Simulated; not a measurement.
WGe₂P₄:
```xyz
7
Lattice="3.5170 0.0000 0.0000 -1.7585 3.0458 0.0000 0.0000 0.0000 45.0000" Properties=species:S:1:pos:R:3 pbc="T T F"
P      0.0000     2.0306    17.7430
Ge     1.7585     1.0153    18.8146
P      1.7585     1.0153    21.1174
W      0.0000     0.0000    22.5000
P      1.7585     1.0153    23.8826
Ge     1.7585     1.0153    26.1854
P      0.0000     2.0306    27.2570
```
Free-standing layer in the xy plane with vacuum along z and no interaction between images.

In-plane strain on the r²SCAN+D4-relaxed layer, atoms relaxed; plane-wave PAW r²SCAN+D4. Band edges on the k-mesh, from the upper vacuum level. Strained cells keep their symmetry and size, so buckling under compression is not allowed; words on stability below refer to the unstrained layer.

```csv
strain x / y (%),ΔE (meV/atom),tension xx (N/m),tension yy (N/m),thickness (Å),VBM (eV),CBM (eV)
-4 / -4,…,…,…,…,…,…
-2 / -2,11.4,-6.18,-6.18,9.62,-5.24,-4.62
-1 / 0,…,…,…,…,…,…
0 / 0,0.0,0.00,0.00,9.51,-5.45,-4.92
1 / 0,1.1,2.22,0.60,9.49,-5.50,-4.98
2 / 2,10.7,5.40,5.40,9.42,-5.46,-5.17
4 / 4,41.4,10.09,10.09,9.32,-5.43,-5.37
```

### Question
Complete the blanks.

### Answer

- -4 / -4, ΔE (meV/atom): 47.0
- -4 / -4, tension xx (N/m): -13.21
- -4 / -4, tension yy (N/m): -13.21
- -4 / -4, thickness (Å): 9.73
- -4 / -4, VBM (eV): -5.06
- -4 / -4, CBM (eV): -4.28
- -1 / 0, ΔE (meV/atom): 1.1
- -1 / 0, tension xx (N/m): -2.36
- -1 / 0, tension yy (N/m): -0.60
- -1 / 0, thickness (Å): 9.54
- -1 / 0, VBM (eV): -5.40
- -1 / 0, CBM (eV): -4.85

Space group P-6m2 (MA2Z4 (prismatic core, outer Z over the empty site)-type). The layer was typed in or built on a layer type; whether it exists free-standing was not checked. The cell was relaxed with r²SCAN+D4 under the symmetry of its start; its stability against distortions is not shown here. The run is not spin-polarised. Spin–orbit coupling is left out wherever it is not named.

Potentials: the later of the program's two PAW sets.

Edges and masses are those of Kohn–Sham bands, whose gap is no quasiparticle gap.
